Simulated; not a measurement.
Input file for the program:

Input:
```yaml
crystal:
  lattice:
    - [5.05879, 0.0, 0.0]
    - [0.0, 3.15467, 0.0]
    - [0.0, 0.0, 5.46406]
  atoms:
    - { symbol: Mg, position: [0.49929, 0.0, 0.333334] }
    - { symbol: Al, position: [0.99929, 0.5, 0.166666] }
    - { symbol: O, position: [0.88071, 0.0, 0.333334] }
    - { symbol: N, position: [0.38071, 0.5, 0.166666] }
    - { symbol: Al, position: [0.49929, 0.5, 0.833334] }
    - { symbol: Al, position: [0.99929, 0.0, 0.666666] }
    - { symbol: N, position: [0.88071, 0.5, 0.833334] }
    - { symbol: N, position: [0.38071, 0.0, 0.666666] }
kpoints:
  mp_grid: { grid: [5, 8, 5] }
basis: { xc_grid: 2 }
hamiltonian:
  xc: pbe
  pseudopotentials: { paw: { folder: ./paw }, kind: paw }
scf:
  occupations: { method: gaussian, width: 0.05 }
relax:
  f_tol: 0.02
  max_steps: 150
  cell: {}
output: { eigenvalues: true }
```

Output (shortened):

```
Pseudopotential: Mg, paw, valence charge 10
Pseudopotential: Al, paw, valence charge 3
Pseudopotential: O, paw, valence charge 6
Pseudopotential: N, paw, valence charge 5
Functional definition: PBE
Crystal: 8 atoms, lattice volume = 87.200 Å³
Basis set: ecut = 420 eV, 1697 PW (Γ), exchange–correlation on 72×48×80 points (8 copies of the dense FFT grid, shifted against one another)
Bands: 28, of which v1, the nominal top of the filled ones, is band 20 counted from 1 (19 counted from 0)
Symmetry: 2 space group operations
Space group: Pm (ITA 6), of the structure as read, at distance tolerance 4.4e-5 Å
k-points: 65 of 200 (time reversal used)
SCF 1 converged in 11 iterations: F = -5264.820439 eV  dr2 = 7.27e-9
relax step   1: F+E_penalty+E_count = -5264.82043939 eV  Δ(F+E_penalty+E_count) = +0.000e0 eV  max|allowed force component| = 2.145e0 eV/Å  Δτ_max = 0.0000 Å  P = +2.033 GPa  Ω = 87.200 Å³  (11 SCF iters, dr2 threshold 1.00e-7 eV, accepted)
Crystal: 8 atoms, lattice volume = 87.628 Å³
Basis set: ecut = 420 eV, 1725 PW (Γ), exchange–correlation on 72×48×80 points (8 copies of the dense FFT grid, shifted against one another)
SCF 2 converged in 7 iterations: F = -5265.250921 eV  dr2 = 3.58e-7
relax step   2: F+E_penalty+E_count = -5265.25092073 eV  Δ(F+E_penalty+E_count) = -4.305e-1 eV  max|allowed force component| = 1.153e0 eV/Å  Δτ_max = 0.0780 Å  P = +1.368 GPa  Ω = 87.628 Å³  energy of the carried Pulay correction = -7.268e-4 eV  (7 SCF iters, …
Crystal: 8 atoms, lattice volume = 88.559 Å³
Basis set: ecut = 420 eV, 1733 PW (Γ), exchange–correlation on 72×48×80 points (8 copies of the dense FFT grid, shifted against one another)
SCF 3 converged in 7 iterations: F = -5265.403541 eV  dr2 = 2.40e-7
relax step   3: F+E_penalty+E_count = -5265.40354095 eV  Δ(F+E_penalty+E_count) = -1.526e-1 eV  max|allowed force component| = 1.964e-1 eV/Å  Δτ_max = 0.0658 Å  P = +1.043 GPa  Ω = 88.559 Å³  energy of the carried Pulay correction = -2.294e-3 eV  (7 SCF …
Crystal: 8 atoms, lattice volume = 89.569 Å³
Basis set: ecut = 420 eV, 1745 PW (Γ), exchange–correlation on 72×48×80 points (8 copies of the dense FFT grid, shifted against one another)
SCF 4 converged in 6 iterations: F = -5265.407098 eV  dr2 = 4.00e-7
relax step   4: F+E_penalty+E_count = -5265.40709759 eV  Δ(F+E_penalty+E_count) = -3.557e-3 eV  max|allowed force component| = 2.703e-1 eV/Å  Δτ_max = 0.0245 Å  P = -0.763 GPa  Ω = 89.569 Å³  energy of the carried Pulay correction = -3.976e-3 eV  (6 SCF …
Crystal: 8 atoms, lattice volume = 89.159 Å³
Basis set: ecut = 420 eV, 1741 PW (Γ), exchange–correlation on 72×48×80 points (8 copies of the dense FFT grid, shifted against one another)
SCF 5 converged in 6 iterations: F = -5265.412589 eV  dr2 = 8.98e-8
relax step   5: F+E_penalty+E_count = -5265.41258867 eV  Δ(F+E_penalty+E_count) = -5.491e-3 eV  max|allowed force component| = 2.235e-2 eV/Å  Δτ_max = 0.0114 Å  P = +0.063 GPa  Ω = 89.159 Å³  energy of the carried Pulay correction = -3.294e-3 eV  (6 SCF …
Crystal: 8 atoms, lattice volume = 89.184 Å³
SCF 6 converged in 5 iterations: F = -5265.412619 eV  dr2 = 2.16e-8
relax step   6: F+E_penalty+E_count = -5265.41261928 eV  Δ(F+E_penalty+E_count) = -3.062e-5 eV  max|allowed force component| = 2.296e-3 eV/Å  Δτ_max = 0.0020 Å  P = +0.006 GPa  Ω = 89.184 Å³  energy of the carried Pulay correction = -3.337e-3 eV  (5 SCF …
Crystal: 8 atoms, lattice volume = 89.184 Å³
SCF 7 converged in 6 iterations: F = -5265.416420 eV  dr2 = 3.43e-11
relax step   7: F+E_penalty+E_count = -5265.41642039 eV  Δ(F+E_penalty+E_count) = -3.801e-3 eV  max|allowed force component| = 2.075e-3 eV/Å  Δτ_max = 0.0000 Å  P = +0.082 GPa  Ω = 89.184 Å³  stress off target by 9.69e-2 GPa  SCF on the basis re-selected at …
Crystal: 8 atoms, lattice volume = 89.226 Å³
SCF 8 converged in 5 iterations: F = -5265.416365 eV  dr2 = 3.06e-9
relax step   8: F+E_penalty+E_count = -5265.41636472 eV  Δ(F+E_penalty+E_count) = +5.567e-5 eV  max|allowed force component| = 5.878e-4 eV/Å  Δτ_max = 0.0002 Å  P = +0.006 GPa  Ω = 89.226 Å³  energy of the carried Pulay correction = -6.769e-5 eV  (5 SCF …
Crystal: 8 atoms, lattice volume = 89.226 Å³
SCF 9 converged in 5 iterations: F = -5265.416427 eV  dr2 = 4.58e-11
relax step   9: F+E_penalty+E_count = -5265.41642738 eV  Δ(F+E_penalty+E_count) = -6.266e-5 eV  max|allowed force component| = 5.754e-4 eV/Å  Δτ_max = 0.0000 Å  P = +0.006 GPa  Ω = 89.226 Å³  stress off target by 8.16e-3 GPa  SCF on the basis re-selected at …
SCF converged after 5 iterations
Stability not checked: this state was not tested for a lower state beside it, because too few of the mixer's solves of this state at the end of the SCF gave a …
Free energy (F): -5265.416427 eV
Harris-Foulkes:  -5265.416427 eV  (|F-HF|=2.82e-11)
Internal energy: -5265.416427 eV  (E = F + TS)
E sigma→0 (E₀):  -5265.416427 eV
Fermi energy:    8.272349 eV
--- Per-component energies (eV) ---
  E_band       = -292.015133
  E_kinetic    = 707.214744
  E_local      = -2862.082287  (includes V_loc(G=0)·N_el)
  E_nonlocal   = 379.936280
  E_hartree    = 1042.728670
  E_xc         = -395.529498
  E_vxc        = -446.896301  (∫ρ·V_xc dr)
  E_paw        = -2255.314142  (= ΣΔE_a)
  E_vpaw       = -155.648237  (= ΣTr[D̂ρ^β])
  E_aug_tail   = 0.003249  (compensation charges beyond the density's cutoff)
  E_ewald      = -1882.373443
  E_smearing   =  0.000000  (= −TS)
  E_closure    = 0.000000  (closes the sum)
  Σ components = -5265.416427   (vs F -5265.416427, Δ=0.00e0)
--- Forces (eV/Å), atoms counted from 1 ---
  atom   1  Mg     0.00000090     0.00000000    -0.00027382
  atom   2  Al    -0.00006037     0.00000000    -0.00002946
  atom   3  O      0.00009643     0.00000000     0.00033694
  atom   4  N      0.00003837     0.00000000     0.00057525
  atom   5  Al    -0.00051934     0.00000000    -0.00007606
  atom   6  Al     0.00006283     0.00000000    -0.00012006
  atom   7  N      0.00039454     0.00000000    -0.00001621
  atom   8  N      0.00000969     0.00000000    -0.00039766
  max |Σ_I F_I| component: 2.30e-5 eV/Å
--- Stress (GPa, compression-positive) ---
        0.006734       0.000000      -0.000873
        0.000000       0.005098       0.000000
       -0.000812       0.000000       0.007664
  P = ⅓ Tr σ = 0.0065 GPa (0.065 kbar)
--- Band table (eV; the first three rows and the last of 65) ---
  k-point 0: bands = ["-65.6172", "-32.4368", "-32.3457", "-32.3446", "-12.1823", "-7.6076", "-5.9558", "-5.3182", "0.5553", "0.9273", "2.6905", "2.7612", "3.3582", "4.4545", "4.9280", "4.9769", "6.1981", "6.3118", "7.0203", "7.3862", "9.1585", "11.8584", …
  k-point 1: bands = ["-65.6172", "-32.4368", "-32.3457", "-32.3446", "-12.1754", "-7.6255", "-5.9248", "-5.3859", "0.7476", "1.0919", "2.5239", "2.7034", "3.4640", "4.1534", "4.9508", "5.0660", "6.2111", "6.2689", "6.5462", "7.3632", "9.7609", "12.0004", …
  k-point 2: bands = ["-65.6172", "-32.4368", "-32.3457", "-32.3447", "-12.1641", "-7.6558", "-5.8308", "-5.5367", "1.1494", "1.5514", "2.0063", "2.7247", "3.1074", "4.3491", "4.9082", "5.2865", "5.5156", "6.2339", "6.3399", "7.3245", "10.8859", "11.9517", …
  k-point 64: bands = ["-65.6159", "-32.4346", "-32.3715", "-32.3416", "-11.8339", "-6.5284", "-5.5666", "-5.2005", "0.3230", "0.8789", "1.8467", "2.2227", "2.4189", "3.6144", "4.5273", "4.7948", "5.4494", "5.5725", "5.8820", "6.2825", "11.6454", "12.2007", …
--- Relaxed structure (7 steps of the walk, 7 accepted, 2 SCFs on fresh bases) ---
  F+E_penalty+E_count = -5265.41642738 eV   max|allowed force component| = 5.754e-4 eV/Å   (the final SCF, on the basis selected at the relaxed cell)
  cell:  # Å, volume = 89.2262 Å³
    - [5.085768539689805, 0.0, -0.00463210642325499]
    - [0.0, 3.172101601330167, 0.0]
    - [-0.005003193930376761, 0.0, 5.530813847965159]
  atoms:
    - { symbol: Mg, position: [0.48908003274568945, 0.0, 0.3339849673207371] }
    - { symbol: Al, position: [1.0159155340529364, 0.49999999999999994, 0.15361457644148366] }
    - { symbol: O, position: [0.9053688198473369, 0.0, 0.3341576149151292] }
    - { symbol: N, position: [0.3703323880992078, 0.49999999999999994, 0.1506734211099233] }
    - { symbol: Al, position: [0.4865715243350965, 0.49999999999999994, 0.8359042496106976] }
    - { symbol: Al, position: [1.008031777220917, 0.0, 0.6786037283942445] }
    - { symbol: N, position: [0.872133487320738, 0.49999999999999994, 0.8311563005190487] }
    - { symbol: N, position: [0.37256643637807696, 0.0, 0.6819051416887356] }
```

Cost: very roughly 2.1 core-minutes on shared cores.

The start of the workflow was typed in or built on a structure type; neither database checked (COD, Materials Project) lists it. Its standing as an ambient phase is unchecked. The PBE relaxation kept the symmetry of its start; its stability against distortions is not shown here.

Potentials: the earlier of the program's two PAW sets.

The program is a plane-wave DFT code.
